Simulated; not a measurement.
GePt₃:
```
CELL_PARAMETERS angstrom
      5.01455     0.00000     0.00000
      0.00000     5.01455     0.00000
      0.00000     0.00000     5.01455
ATOMIC_POSITIONS crystal
  Pt 0.25000 0.00000 0.50000
  Pt 0.75000 0.00000 0.50000
  Pt 0.00000 0.50000 0.25000
  Pt 0.00000 0.50000 0.75000
  Pt 0.50000 0.25000 0.00000
  Pt 0.50000 0.75000 0.00000
  Ge 0.00000 0.00000 0.00000
  Ge 0.50000 0.50000 0.50000
```

Relaxed with HSE06. Special points in fractions of this cell's reciprocal vectors: Γ (0.000, 0.000, 0.000); X (0.000, 0.500, 0.000); M (0.500, 0.500, 0.000); R (0.500, 0.500, 0.500).

**Question.** List the band energies nearest the Fermi level at these points for HSE06 in a plane-wave PAW code.

**Answer.** In eV from the Fermi level; about four levels below and three above (degenerate sets whole), none deeper than 8.9 eV; … stands for higher levels left out; points with the same levels are listed once.

```csv
k,below,above
Γ,-0.82 -0.82 -0.82 -0.78 -0.78 -0.78,0.33 0.48 0.48
X,-0.44 -0.44 -0.35 -0.35,0.06 0.06 0.12 0.12
M,-1.02 -0.96 -0.83 -0.83,0.19 0.82 2.04 2.04
R,-0.58 -0.58 -0.58 -0.58 -0.58 -0.58 -0.51 -0.51,7.74 7.74 …
```

Space group Pm-3n (A15 (Cr3Si type)). A made-up cell: these elements were put on the sites of a structure type; neither database checked (COD, Materials Project) lists it. Whether it is the stable phase at ambient conditions was not checked. The cell was relaxed with HSE06 under the symmetry of its start; whether a distortion lowers the energy is not shown. No spin polarisation was allowed. The hybrid run found no gap, on a coarse k-mesh. Scalar-relativistic: spin–orbit coupling is off unless named, which matters more the heavier the elements.

Potentials: the later of the program's two PAW sets.
